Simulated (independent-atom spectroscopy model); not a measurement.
Microprobe k-ratios of YbI₂

Material: YbI₂, density 5.261 g/cm³ (from a DFT-relaxed cell). k-ratios are calculated against notional pure-element standards by Monte Carlo with 8000 tracks; absorption is included, secondary fluorescence is not, and H to Be give no line.

Beam 20 keV at normal incidence, take-off angle 40°.

```
 line  mass share (%)  k-ratio  k / mass fraction  escaping fraction  mean depth (nm)
Yb Lα            40.5    0.379               0.93               0.91              420
 I Lα            59.5    0.565               0.95               0.80              500
```

Run: 0.82 s of CPU time on 1 thread of Intel(R) Xeon(R) Processor @ 2.60GHz (shared host), peak memory 0.87 GiB. The time includes the standards where they had not yet been cached.
